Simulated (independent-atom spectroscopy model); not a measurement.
# Data sheet for TiP₂S₆ from an independent-atom model

Density 2.137 g/cm³ (from a DFT-relaxed cell); formula mass 302 g/mol; mass fractions Ti 15.8 %, P 20.5 %, S 63.7 %.

**Photon attenuation.** Computed as the mass-weighted sum of elemental attenuation coefficients from the Elam tables.

```
hν (keV)  μ/ρ (cm²/g)  half-value layer (mm)  photo (%)  coherent (%)  incoherent (%)
    6.25        212.6                 0.0153       99.4           0.6             0.0
   8.048        106.3                 0.0305       99.0           0.9             0.1
      11        44.01                 0.0737       98.2           1.5             0.2
   17.48        11.63                  0.279       95.8           3.1             1.1
      40        1.145                   2.83       78.3           8.7            12.9
      80       0.2765                   11.7       36.9          10.9            52.2
    93.4       0.2264                   14.3       27.6          10.0            62.4
     300       0.1076                   30.1        1.5           2.3            96.2
     511      0.08552                   37.9        0.4           1.0            98.6
   661.7      0.07614                   42.6        0.3           0.7            99.1
```

**X-ray optical constants.** Calculated from Henke scattering factors for independent atoms, n = 1 − δ + iβ; rough below about 100 eV and near edges. The attenuation length counts photoabsorption alone, and no critical angle is given where β exceeds 0.3 δ.

```csv
hν (eV),δ,β,attenuation length (μm),critical angle (°)
52.5,5.915e-02,2.075e-02,0.0906,–
149,2.246e-03,3.409e-03,0.194,–
183.3,3.314e-03,7.305e-03,0.0737,–
392.4,2.241e-03,1.114e-03,0.226,–
676.8,8.952e-04,2.463e-04,0.592,2.42
2984.3,4.684e-05,8.203e-06,4.03,0.555
6403.8,1.079e-05,6.520e-07,23.6,0.266
16000,1.713e-06,1.892e-08,326,0.106
22162.9,8.894e-07,5.168e-09,861,0.0764
23500,7.907e-07,4.085e-09,1030,0.0720
```

The total electron density is 0.630 per Å³.

**Photoelectron survey.** Simulated without chemical shifts from Dirac-Slater cross sections, dipole angular factors and TPP-2M paths; analyser transmission is flat. The TPP-2M gap parameter is set to 0, which shortens the paths if the solid is an insulator. The tabulated P 2p energy lies about 5 eV above that of elemental phosphorus, near the values of phosphates. Listed are full shells bound by more than 14 eV, with kinetic energy above 150 eV and area above 1 % of the strongest (a doublet is listed only if both partners pass the cuts on binding and kinetic energy, and then whole if its stronger partner passes 1 %); Auger lines and the 2s levels of N, O and F are left out, and shallow levels are bands in real solids.

Conditions: photon energy 1486.7 eV, 54.7° between source and analyser.

```tsv
binding energy (eV)	assignment	relative intensity
16.2	P 3s	2.9
32.6	Ti 3p	10.4
58.7	Ti 3s	6.0
135.3	P 2p3/2	19.3
136.2	P 2p1/2	9.9
162.5	S 2p3/2	79.4
163.6	S 2p1/2	40.6
189.3	P 2s	28.2
230.9	S 2s	100.0
453.8	Ti 2p3/2	50.4
460.2	Ti 2p1/2	25.9
560.9	Ti 2s	29.8
```

**Electron mean free paths.** Computed with TPP-2M (inelastic) and free-atom Dirac partial waves (elastic, transport); the effective attenuation length for overlayers is L = λ(1 − 0.738 ω) with albedo ω = λ/(λ + λ_tr). The TPP-2M gap parameter is set to 0, which shortens the paths if the solid is an insulator. Both formulas are extrapolated above 2 keV.

TPP-2M valence count per formula unit: 50; free-electron plasmon energy 17.1 eV.

```tsv
energy (eV)	inelastic λ (nm)	elastic (nm)	transport (nm)	albedo	attenuation length (nm)
200	0.763	0.678	1.94	0.282	0.604
299	0.986	0.842	3.08	0.243	0.810
300	0.988	0.844	3.09	0.242	0.812
700	1.82	1.38	9.37	0.162	1.60
1000	2.39	1.74	15.6	0.133	2.16
1200	2.76	1.96	20.4	0.119	2.52
2000	4.16	2.79	44.1	0.086	3.90
2770	5.44	3.55	73.8	0.069	5.17
```
